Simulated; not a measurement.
ScSiCN in space group P3m1 (No. 156; Sc on 1b, Si on 1c, C on 1b, N on 1c) under volume change, DFT-PBE with PAW potentials, shape and atoms relaxed at each volume.

```tsv
V (Å³/atom)	E − E(relaxed) (meV/atom)	P (GPa)
11.311	58.3	18.05
11.683	24.6	11.12
12.056	5.8	5.15
12.429	0.0	0.00
12.802	5.3	-4.42
13.175	20.1	-8.21
13.548	43.1	-11.44
```

**Question.** What does a third-order Birch–Murnaghan fit give for V₀, B₀ and B′?

**Answer.** V₀ = 12.43 Å³/atom, B₀ = 158 GPa, B′ = 4.0.

The start of the workflow was typed in or built on a structure type; neither database checked (COD, Materials Project) lists it. Whether it is the stable phase at ambient conditions was not checked. Symmetry was held in the PBE relaxation; its stability against distortions is not shown here. The run is not spin-polarised. The volume moved by -16 % from the start of the relaxation.

Potentials: the earlier of the program's two PAW sets.
